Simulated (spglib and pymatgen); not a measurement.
Space group P6₃/mcm (No. 193); a = 8.453 Å, b = 8.453 Å, c = 6.401 Å, α = 90.00°, β = 90.00°, γ = 120.00°

| atom | site | symmetry | x | y | z |
|---|---|---|---|---|---|
| Y | 6g | m2m | 0.2434 | 0.2434 | 0.7500 |
| Y | 4d | 3.2 | 0.3333 | 0.6667 | 0.0000 |
| Si | 6g | m2m | 0.3939 | 0.3939 | 0.2500 |

Task: How many optical modes are there at Γ, of which symmetry, and which show in IR and Raman spectra?

Result: Point group 6/mmm, 16 atoms in the primitive cell, 48 modes. Γ = 2A1g + 3A2g + B1g + 2B2g + 3E1g + 5E2g + 3A2u + 3B1u + 2B2u + 5E1u + 3E2u. Acoustic: A2u + E1u. IR active: 2A2u + 4E1u. Raman active: 2A1g + 3E1g + 5E2g. Silent: 3A2g + B1g + 2B2g + 3B1u + 2B2u + 3E2u. (Labels as in phonopy's character tables, standard setting.)

Structure: Materials Project mp-2538, relaxed with DFT. Analysis: spglib and pymatgen, 0.01 Å.
